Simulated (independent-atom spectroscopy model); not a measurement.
# Angle-resolved photoemission from 2.2 nm GaP on SiC

Simulated: angle-resolved photoelectron peak ratio of a uniform film on a substrate, with effective attenuation lengths from TPP-2M inelastic mean free paths (nominal band gaps) corrected for elastic scattering by the single-scattering albedo, Dirac-Hartree-Slater cross sections, magic-angle geometry in the dipole approximation. Angles are from the surface normal. Film GaP (4.03 g/cm³) on SiC (3.21 g/cm³), photon energy 1486.7 eV, peaks Ga 2p3/2 (film) and C 1s (substrate).

Attenuation lengths: 0.861 nm for the film peak in the film, 2.25 nm for the substrate peak in the film and 2.32 nm in the substrate.

The ratio is R = R∞·[1 − exp(−d/(L_f cos θ))]/exp(−d/(L_s cos θ)), with L_f and L_s the first two lengths and R∞ = 3.988 the ratio of the bulk signals, which holds the third.

| emission angle (°) | film/substrate ratio |
| --- | --- |
| 0 | 9.79 |
| 10 | 9.97 |
| 20 | 10.6 |
| 30 | 11.7 |
| 40 | 13.8 |
| 45 | 15.5 |
| 50 | 18.0 |
| 55 | 21.7 |
